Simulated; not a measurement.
Values for one crystal, relaxed and computed with an electronic-structure code at the PBEsol level (PAW); other levels are named.

| Property | Value |
|---|---|
| Volume per atom | 8.05 Å³ |
| Band gap | 9.05 eV (smallest direct gap 9.05 eV) |
| Hill bulk and shear moduli | 72.0 and 51.9 GPa |
| Pressure derivative B′ | 4.2 |
| Electronic dielectric constant ε∞ (DFPT) | 2.09 |
| Elastic constants (relaxed ions, GPa) | C11 = 125, C12 = 45.4, C44 = 61.9 |
| HSE06 gap on the PBEsol cell | 11.54 eV |

Problem. Which compound is it?
A. LiNbO2, P6_3/mmc (Li on 2a, Nb on 2d, O on 4f)
B. AgCl, rock salt
C. MgO, rock salt
D. LiF, rock salt

Solution. D, LiF, rock salt

Space group Fm-3m (rock salt). Symmetry was held in the PBEsol relaxation.

Potentials: the later of the program's two PAW sets.
